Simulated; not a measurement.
The relaxed structure here is a generated cell of Zr3Si: the first start was made by placing the elements on the sites of a structure type, and the end was not matched to a known phase here, so it may be hypothetical.

One stationary structure of Zr3Si. Level of theory: r2SCAN (plane waves to 500 eV, PAW, scalar-relativistic).

```cif
data_SiZr3
_chemical_formula_sum 'Si1 Zr3'
_space_group_name_H-M_alt 'P 1'
_space_group_IT_number 1
_cell_length_a 4.30424
_cell_length_b 4.30424
_cell_length_c 4.30424
_cell_angle_alpha 90.000
_cell_angle_beta 90.000
_cell_angle_gamma 90.000
loop_
_space_group_symop_operation_xyz
  'x, y, z'
loop_
_atom_site_label
_atom_site_type_symbol
_atom_site_fract_x
_atom_site_fract_y
_atom_site_fract_z
_atom_site_occupancy
Si1 Si 0.00000 0.00000 0.00000 1
Zr1 Zr 0.50000 0.50000 0.00000 1
Zr2 Zr 0.00000 0.50000 0.50000 1
Zr3 Zr 0.50000 0.00000 0.50000 1
```

**Question.** Determine the symmetry and give the standard cell with its independent sites.

**Answer.** Space group Pm-3m (No. 221); a = b = c = 4.304 Å, α = β = γ = 90.00°

| atom | site | symmetry | x | y | z |
|---|---|---|---|---|---|
| Si | 1a | m-3m | 0.0000 | 0.0000 | 0.0000 |
| Zr | 3c | 4/mm.m | 0.0000 | 0.5000 | 0.5000 |

This is the Cu3Au type.

**Question.** Give the shortest distances between elements (the closest pairs, up to four, under 3.6 Å).

**Answer.** Si–Zr 3.04 Å; Zr–Zr 3.04 Å.

```json
{
 "volume_per_atom": "19.94 Å³",
 "density": "6.28 g/cm³",
 "band_gap": "zero (metallic)",
 "Density of states at the Fermi level": "about 0.75 states/eV/atom (0.05 eV Fermi–Dirac broadening, 11×11×11 k-mesh)"
}
```

No spin polarisation in the result.

The run could not lose the symmetry of its start, so the end can be a saddle point.
